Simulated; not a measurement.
The relaxed structure here is a generated cell of ReSe2: the first start was made by placing the elements on the sites of a structure type, and the end was not matched to a known phase here, so it may be hypothetical.

A relaxed structure of ReSe2. The numbers are results of r2SCAN (plane waves to 500 eV, PAW, scalar-relativistic), not measurements.

```
CELL_PARAMETERS angstrom
      5.39200     0.00000     0.00000
      0.00000     6.16050     0.00000
      0.00000     0.00000     3.40142
ATOMIC_POSITIONS crystal
  Re 0.50000 0.50000 0.50000
  Re 0.00000 0.00000 0.00000
  Se 0.69918 0.86128 0.50000
  Se 0.19918 0.63872 0.00000
  Se 0.80082 0.36128 0.00000
  Se 0.30082 0.13872 0.50000
```

### Question
Determine the symmetry and give the standard cell with its independent sites.

### Answer
Space group Pnnm (No. 58); a = 5.392 Å, b = 6.161 Å, c = 3.401 Å, α = 90.00°, β = 90.00°, γ = 90.00°

| atom | site | symmetry | x | y | z |
|---|---|---|---|---|---|
| Re | 2a | ..2/m | 0.0000 | 0.0000 | 0.0000 |
| Se | 4g | ..m | 0.1992 | 0.6387 | 0.0000 |

This is the AFLOW prototype AB2_oP6_58_a_g (as in Fe2C).

### Question
Give the shortest distances between elements (the closest pairs, up to four, under 3.6 Å).

### Answer
Re–Se 2.47 Å; Se–Se 2.74 Å; Re–Re 3.40 Å.

The volume per atom is 18.83 Å³ and the band gap is zero (metallic). The density of states at the Fermi level is about 0.66 states/eV/atom (0.05 eV Fermi–Dirac broadening, 9×8×14 k-mesh).

The calculation was run without spin polarisation, so magnetic order was not tested.

The run could not lower the symmetry of its start; a shaken copy of this end point relaxes with r2SCAN to P2₁2₁2 (No. 18), 0.08 eV/atom lower.
